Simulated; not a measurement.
The relaxed structure here is a generated cell of InAs: the first start was made by placing the elements on the sites of a structure type, and the end was not matched to a known phase here, so it may be hypothetical. Known forms of InAs include space group No. 216.

A relaxed structure of InAs. All values below come from PBEsol (plane waves to 420 eV, PAW, scalar-relativistic).

```xyz
4
Lattice="4.6444 0.0000 0.0000 -2.3222 4.0222 0.0000 0.0000 0.0000 5.8108" Properties=species:S:1:pos:R:3 pbc="T T T"
In     0.0000     2.6814     4.3581
In     2.3222     1.3407     1.4527
As     0.0000     2.6814     1.4527
As     2.3222     1.3407     4.3581
```

Question: Find the space group and the Wyckoff positions (tolerance 0.01 Å).

Answer: Space group P6₃/mmc (No. 194); a = b = 4.644 Å, c = 5.811 Å, α = β = 90.00°, γ = 120.00°

```tsv
atom	site	symmetry	x	y	z
In	2d	-6m2	0.6667	0.3333	0.2500
As	2c	-6m2	0.3333	0.6667	0.2500
```

Question: Give the shortest distances between elements (the closest pairs, up to four, under 3.6 Å).

Answer: As–In 2.68 Å.

```json
{
 "volume_per_atom": "27.14 Å³",
 "band_gap": "zero (metallic)",
 "Density of states at the Fermi level": "about 0.66 states/eV/atom (0.05 eV Fermi–Dirac broadening, 12×12×8 k-mesh)"
}
```

No spin polarisation in the result.

The run could not lose the symmetry of its start, so the end can be a saddle point.

All atoms sit on sites fixed by symmetry, so only the cell could relax.
